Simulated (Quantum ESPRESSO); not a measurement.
**Electric field gradients in CsCaH₃ (changed cell)**

```
CELL_PARAMETERS angstrom
      4.57498     0.00000     0.00000
      0.00000     4.57498     0.00000
      0.00000     0.00000     4.71361
ATOMIC_POSITIONS crystal
  Cs 0.00000 0.00000 0.00000
  Ca 0.50000 0.50000 0.50000
  H  0.50000 0.00000 0.50000
  H  0.00000 0.50000 0.50000
  H  0.50000 0.50000 0.00000
```
The cell was made here from a computed Materials Project entry: strained by +2 % along the cube axis and by -1 % across it, atoms relaxed (PBE without dispersion, pw.x of a modified build of Quantum ESPRESSO, symmetry kept). The parent is CsCaH3 in Pm-3m; whether this form has been observed was not checked. Stability against distortions was not tested.

Convention: |Vzz| is the largest principal value, η_Q = (Vxx − Vyy)/Vzz, |C_Q| = |eQVzz/h|. Cores are frozen. Against all-electron runs on small test molecules, this scheme's |Vzz| missed by −3 to +1 % on H. Ca had no test against all-electron runs.

Quadrupole moments taken as inputs (sizes, barn, from the tables of PySCF and pymatgen): ¹³³Cs 0.00343, ⁴³Ca 0.0408, ²H 0.00286.

What do the calculations give at each independent site (field gradients by PBE PAW (JTH datasets; density from pw.x of Quantum ESPRESSO, gradients reconstructed from it by a script), 30 Ha, k-mesh 5×5×5 through Γ)?


```tsv
site	site symmetry	Vzz (10²¹ V/m²)	η_Q	∣C_Q∣ (MHz)
Cs (atom 1)	4/mmm	under 0.2	–	under 0.016 (¹³³Cs)
Ca (atom 2)	4/mmm	0.93	0.00	0.92 (⁴³Ca)
H1 (atoms 3, 4)	mmm	0.38	0.01	0.026 (²H)
H2 (atom 5)	4/mmm	0.30	0.00	0.021 (²H)
```
